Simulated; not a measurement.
Unnamed-code input:

Unnamed-code input:
```yaml
crystal:
  lattice:
    - [3.3006987357, 0.0, 0.0]
    - [-1.6503493679, 2.8584889554, 0.0]
    - [0.0, 0.0, 5.2463913249]
  atoms:
    - { symbol: Be, position: [0.0, 0.0, 0.0] }
    - { symbol: Be, position: [0.0, 0.0, 0.5] }
    - { symbol: S, position: [0.3333333333, 0.6666666667, 0.25] }
    - { symbol: S, position: [0.6666666667, 0.3333333333, 0.75] }
kpoints:
  mp_grid: { grid: [10, 10, 5] }
basis: { xc_grid: 2 }
hamiltonian:
  xc: pbe
  pseudopotentials: { paw: { folder: ./paw }, kind: paw }
scf:
  occupations: { method: gaussian, width: 0.01 }
relax:
  f_tol: 0.01
  max_steps: 60
  cell: { stress_tol: 0.015 }
output: { eigenvalues: true }
```

Output (shortened):

```
Relaxation: its limit of steps is 60 (relax.max_steps)
Pseudopotentials: kind: paw
Pseudopotential: Be, paw, valence charge 2
Pseudopotential: S, paw, valence charge 6
Functional definition: PBE
Crystal: 4 atoms, lattice volume = 49.500 Å³
Basis set: ecut = 420 eV, 977 PW (Γ), exchange–correlation on 48×48×72 points (8 copies of the dense FFT grid, shifted against one another)
Bands: 12, of which v1, the nominal top of the filled ones, is band 8 counted from 1 (7 counted from 0)
Symmetry: 24 space group operations
Space group: P63/mmc (ITA 194), of the structure as read, at distance tolerance 3.7e-5 Å
k-points: 42 of 500
Initial density: superposition of atomic densities (chi_scale 0.1, normalization cell, long waves kept (reshape's long-wave potential 0.00 eV rms))
Initial wavefunctions: pseudopotential atomic-orbital guess
Eigensolver: davidson
Functional: x = pbe(κ = 0.804, μ = 0.2195149727645171), c = pbe(β = 0.06672455060314922)
SCF iter   1: F=—  HF=-1991.924034 eV  |F-HF|=—  |Δ(HF+E_count)|=         —  Δρ=2.95e-2  dr2=3.84e-1  ethr=3.10e-3  ⟨swp⟩=6.3  Hψ=3744  notcnv=0
all-band conjugate gradients solve this SCF's bands
preconditioner: auto → none
SCF iter   2: F=—  HF=-1991.857901 eV  |F-HF|=—  |Δ(HF+E_count)|=   6.61e-2  Δρ=1.32e-2  dr2=5.54e-2  ethr=2.40e-3  ⟨swp⟩=3.0  Hψ=1203  notcnv=0
SCF iter   3: F=—  HF=-1991.856450 eV  |F-HF|=—  |Δ(HF+E_count)|=   1.45e-3  Δρ=3.55e-3  dr2=6.25e-3  ethr=3.46e-4  ⟨swp⟩=3.0  Hψ=903  notcnv=0
SCF iter   4: F=—  HF=-1991.855948 eV  |F-HF|=—  |Δ(HF+E_count)|=   5.02e-4  Δρ=5.37e-4  dr2=8.77e-5  ethr=3.90e-5  ⟨swp⟩=2.8  Hψ=974  notcnv=0
SCF iter   5: F=—  HF=-1991.856098 eV  |F-HF|=—  |Δ(HF+E_count)|=   1.50e-4  Δρ=4.60e-5  dr2=6.37e-7  ethr=5.48e-7  ⟨swp⟩=2.2  Hψ=806  notcnv=0
SCF iter   6: F=-1991.856098 eV  HF=-1991.856098 eV  |F-HF|=8.53e-9  |Δ(HF+E_count)|=   5.13e-7  Δρ=6.57e-6  dr2=1.12e-8  ethr=6.25e-10  ⟨swp⟩=7.6  Hψ=3012  notcnv=0
SCF 1 converged in 6 iterations: F = -1991.856098 eV  dr2 = 1.12e-8
relax step   1: F+E_penalty+E_count = -1991.85609806 eV  Δ(F+E_penalty+E_count) = +0.000e0 eV  max|allowed force component| = 3.654e-16 eV/Å  Δτ_max = 0.0000 Å  P = -0.007 GPa  Ω = 49.500 Å³  (6 SCF iters, dr2 threshold 1.00e-7 eV, accepted)
density extrapolation: transplant  |δρ|_rms = 2.654e-2 e/Å³  SAD shift = 6.558e-5 e/Å³
Crystal: 4 atoms, lattice volume = 49.497 Å³
Initial density: handed on by an earlier stage of this run
Initial wavefunctions: those handed on with the density
iter 1 solved again at ethr=3.36e-10 eV; its pass at ethr=3.10e-3 eV (dr2=5.38e-8 eV) is discarded
SCF iter   1: F=—  HF=-1991.855984 eV  |F-HF|=—  |Δ(HF+E_count)|=         —  Δρ=1.92e-5  dr2=1.26e-7  ethr=3.36e-10  ⟨swp⟩=3.0  Hψ=4012  notcnv=0
preconditioner: auto → none
SCF iter   2: F=—  HF=-1991.856098 eV  |F-HF|=—  |Δ(HF+E_count)|=   1.14e-4  Δρ=8.52e-6  dr2=2.15e-8  ethr=3.36e-10  ⟨swp⟩=2.0  Hψ=834  notcnv=0
SCF iter   3: F=—  HF=-1991.856098 eV  |F-HF|=—  |Δ(HF+E_count)|=   4.33e-9  Δρ=1.75e-6  dr2=1.64e-9  ethr=1.34e-10  ⟨swp⟩=2.1  Hψ=834  notcnv=0
SCF iter   4: F=-1991.856098 eV  HF=-1991.856098 eV  |F-HF|=1.00e-10  |Δ(HF+E_count)|=  2.85e-10  Δρ=5.96e-7  dr2=7.93e-11  ethr=4.43e-12  ⟨swp⟩=5.2  Hψ=1930  notcnv=0
SCF 2 converged in 4 iterations: F = -1991.856098 eV  dr2 = 7.93e-11
relax step   2: F+E_penalty+E_count = -1991.85609849 eV  Δ(F+E_penalty+E_count) = -4.295e-7 eV  max|allowed force component| = 1.110e-16 eV/Å  Δτ_max = 0.0000 Å  P = -0.001 GPa  Ω = 49.497 Å³  energy of the carried Pulay correction = +3.793e-7 eV  (4 SCF iters, dr2 threshold 7.08e-10 eV, accepted)
density extrapolation: transplant  |δρ|_rms = 2.654e-2 e/Å³  SAD shift = 3.131e-5 e/Å³
Crystal: 4 atoms, lattice volume = 49.497 Å³
iter 1 solved again at ethr=1.76e-10 eV; its pass at ethr=3.10e-3 eV (dr2=2.82e-8 eV) is discarded
SCF iter   1: F=—  HF=-1991.855985 eV  |F-HF|=—  |Δ(HF+E_count)|=         —  Δρ=8.99e-6  dr2=3.96e-8  ethr=1.76e-10  ⟨swp⟩=3.0  Hψ=3973  notcnv=0
preconditioner: auto → none
SCF iter   2: F=—  HF=-1991.856099 eV  |F-HF|=—  |Δ(HF+E_count)|=   1.14e-4  Δρ=3.71e-6  dr2=5.82e-9  ethr=1.76e-10  ⟨swp⟩=2.0  Hψ=841  notcnv=0
SCF iter   3: F=-1991.856099 eV  HF=-1991.856099 eV  |F-HF|=2.18e-11  |Δ(HF+E_count)|=   1.45e-9  Δρ=1.43e-6  dr2=6.02e-10  ethr=6.67e-12  ⟨swp⟩=5.4  Hψ=1962  notcnv=0
SCF 3 converged in 3 iterations: F = -1991.856099 eV  dr2 = 6.02e-10
relax step   3: F+E_penalty+E_count = -1991.85609890 eV  Δ(F+E_penalty+E_count) = -4.127e-7 eV  max|allowed force component| = 3.192e-16 eV/Å  Δτ_max = 0.0000 Å  P = -0.002 GPa  Ω = 49.497 Å³  energy of the carried Pulay correction = +3.581e-7 eV  (3 SCF iters, dr2 threshold 1.07e-9 eV, accepted)
Crystal: 4 atoms, lattice volume = 49.497 Å³
Initial wavefunctions: pseudopotential atomic-orbital guess (no wavefunctions were taken with the density)
iter 1 solved again at ethr=1.04e-6 eV; its pass at ethr=3.10e-3 eV (dr2=1.66e-4 eV) is discarded
SCF iter   1: F=—  HF=-1991.855986 eV  |F-HF|=—  |Δ(HF+E_count)|=         —  Δρ=2.96e-6  dr2=3.74e-9  ethr=1.04e-6  ⟨swp⟩=3.2  Hψ=5392  notcnv=0
preconditioner: auto → none
SCF iter   2: F=—  HF=-1991.856100 eV  |F-HF|=—  |Δ(HF+E_count)|=   1.14e-4  Δρ=2.30e-6  dr2=2.36e-9  ethr=2.34e-11  ⟨swp⟩=4.1  Hψ=1396  notcnv=0
SCF iter   3: F=—  HF=-1991.856100 eV  |F-HF|=—  |Δ(HF+E_count)|=  3.57e-10  Δρ=1.53e-6  dr2=8.04e-10  ethr=1.48e-11  ⟨swp⟩=1.2  Hψ=545  notcnv=0
SCF iter   4: F=—  HF=-1991.856100 eV  |F-HF|=—  |Δ(HF+E_count)|=  1.02e-11  Δρ=3.83e-7  dr2=4.65e-11  ethr=5.03e-12  ⟨swp⟩=2.1  Hψ=768  notcnv=0
SCF iter   5: F=-1991.856100 eV  HF=-1991.856100 eV  |F-HF|=4.55e-13  |Δ(HF+E_count)|=  3.18e-12  Δρ=1.76e-8  dr2=7.73e-14  ethr=1.00e-12  ⟨swp⟩=5.8  Hψ=2549  notcnv=0
SCF 4 converged in 5 iterations: F = -1991.856100 eV  dr2 = 7.73e-14
relax step   4: F+E_penalty+E_count = -1991.85609956 eV  Δ(F+E_penalty+E_count) = -6.589e-7 eV  max|allowed force component| = 2.961e-16 eV/Å  Δτ_max = 0.0000 Å  P = -0.002 GPa  Ω = 49.497 Å³  stress off target by 1.76e-3 GPa  SCF on the basis re-selected at this cell (its energy is not comparable with the rows above)  (5 SCF iters)
basis re-selected at this cell: Δ(F+E_penalty+E_count) = -6.589e-7 eV, ΔP = +0.000 GPa vs the last step
the relaxation is at rest under the 24 symmetry operations that the run kept from its start: a minimum is not shown …
SCF converged after 5 iterations
Stability not checked (too_few_readings)
Free energy (F): -1991.856100 eV
Harris-Foulkes:  -1991.856100 eV  (|F-HF|=4.55e-13)
Internal energy: -1991.856100 eV  (E = F + TS)
E sigma→0 (E₀):  -1991.856100 eV
Fermi energy:    8.857192 eV
--- Per-component energies (eV) ---
  E_band       = 34.246810
  E_kinetic    = 253.363973
  E_local      = -166.013808  (includes V_loc(G=0)·N_el)
  E_nonlocal   = 75.364437
  E_hartree    = 50.723853
  E_xc         = -219.449065
  E_vxc        = -208.126033  (∫ρ·V_xc dr)
  E_paw        = -1334.251960  (= ΣΔE_a)
  E_vpaw       = -21.789465  (= ΣTr[D̂ρ^β])
  E_aug_tail   = -0.000001  (compensation charges beyond the density's cutoff)
  E_ewald      = -651.593529
  E_smearing   =  0.000000  (= −TS)
  E_closure    =  0.000000  (closes the sum)
  Σ components = -1991.856100   (vs F -1991.856100, Δ=0.00e0)
  [band-id]    e_kinetic+e_local+e_nonlocal+2·e_hartree+e_vxc+e_vpaw+e_augmentation_tail = 34.246810   (vs E_band 34.246810, Δ=-6.15e-7)
--- Forces (eV/Å), atoms counted from 1 ---
  atom   1  Be     0.00000000     0.00000000     0.00000000
  atom   2  Be     0.00000000     0.00000000     0.00000000
  atom   3  S      0.00000000     0.00000000     0.00000000
  atom   4  S      0.00000000     0.00000000     0.00000000
  max |Σ_I F_I| component: 3.70e-17 eV/Å
--- Stress (GPa, compression-positive) ---
       -0.001399       0.000000       0.000000
        0.000000      -0.001399       0.000000
        0.000000       0.000000      -0.001764
  P = ⅓ Tr σ = -0.0015 GPa (-0.015 kbar)
  The stress holds the Pulay correction. Without it, at fixed plane waves, as pw.x and ABINIT print it: P = -0.0222 GPa
  The stress includes an estimate of the error left by incomplete SCF convergence (largest component 0.0000 GPa).
--- Band table (eV; the first three rows and the last of 42) ---
  k-point 0: bands = ["-7.1539", "-4.7814", "0.8615", "7.2691", "7.2691", "7.3042", "7.3042", "8.0855", "11.5019", "12.8537", "13.8130", "13.8130"]
  k-point 1: bands = ["-6.9998", "-5.1442", "1.5241", "7.1116", "7.3004", "7.3004", "7.3287", "7.3287", "11.6557", "12.9811", "13.5499", "13.5499"]
  k-point 2: bands = ["-6.5529", "-5.8756", "3.1286", "5.1485", "7.3559", "7.3559", "7.3667", "7.3667", "12.0880", "12.6647", "13.2366", "13.2366"]
  k-point 41: bands = ["-4.2668", "-4.1089", "1.6663", "1.8213", "2.4701", "2.6891", "6.7725", "7.2616", "11.6946", "11.9875", "12.6440", "13.8053"]
  band table: 12 of 12 bands, residual norms ≤ 1.0e-3 eV
--- Relaxed structure (3 steps of the walk, 3 accepted, 1 SCFs on fresh bases) ---
  F+E_penalty+E_count = -1991.85609956 eV   max|allowed force component| = 2.961e-16 eV/Å   (the final SCF, on the basis selected at the relaxed cell)
to start a new deck from the relaxed geometry:
  cell:  # Å, volume = 49.4971 Å³
    - [3.3004825741692874, 2.8865650896468875e-11, 0.0]
    - [-1.650241287109642, 2.8583017539640276, 0.0]
    - [0.0, 0.0, 5.24679815525039]
  atoms:
    - { symbol: Be, position: [0.0, 0.0, 0.0] }
    - { symbol: Be, position: [0.0, 0.0, 0.49999999999999994] }
    - { symbol: S, position: [0.33333333333333315, 0.6666666666666666, 0.24999999999999997] }
    - { symbol: S, position: [0.6666666666666667, 0.33333333333333326, 0.7499999999999999] }
```

Cost: roughly 12 core-seconds on shared cores.

Space group P6_3/mmc (NiAs type). The start of the workflow was typed in or built on a structure type; neither database checked (COD, Materials Project) lists it. COD files the formula under space group No. 216, so this cell is another polymorph or a model. Its standing as an ambient phase is unchecked. Symmetry was held in the PBE relaxation; whether a distortion lowers the energy is not shown.

Potentials: the earlier of the program's two PAW sets.

The unnamed code is a plane-wave DFT program.
